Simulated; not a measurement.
BiTeBr in space group P3m1 (No. 156; Bi on 1a, Te on 1b, Br on 1c), PBE (plane waves, PAW), all energies at zero smearing, with the estimated change up to a 700 eV cutoff added, with one set of potentials and settings (totals compare only within such a set). Cell of 3 atoms (1 Bi, 1 Te, 1 Br): -22161.217 eV.

| element | reference phase | E (eV/atom) |
|---|---|---|
| Bi | R-3m, 2 atoms in the cell | -12396.5536 |
| Te | P3_221, 3 atoms in the cell | -6979.9590 |
| Br | Cmce, 4 atoms in the cell | -2783.1821 |

Formation energy per atom, worked out: (-22161.217 − 1×(-12396.5536) − 1×(-6979.9590) − 1×(-2783.1821))/3 = -0.507 eV/atom (-49 kJ per mol of atoms), at 0 K, without zero-point energy or fitted corrections.

The first step of the workflow began from a Materials Project structure, measured or hypothetical; the Crystallography Open Database copy checked does not list it. With Te and Br taken as one species the cell has the higher symmetry P-3m1, so it may be an ordered model of a mixed-site phase. Its standing as an ambient phase is unchecked. Symmetry was held in the PBE relaxation; whether a distortion lowers the energy is not shown. A crystal of weakly bound layers computed without a dispersion correction: the cell and the soft elastic constants depend strongly on that. The references are the lowest solids computed at this level, not always the standard phases. Spin–orbit coupling is left out wherever it is not named.

Potentials: the later of the program's two PAW sets.
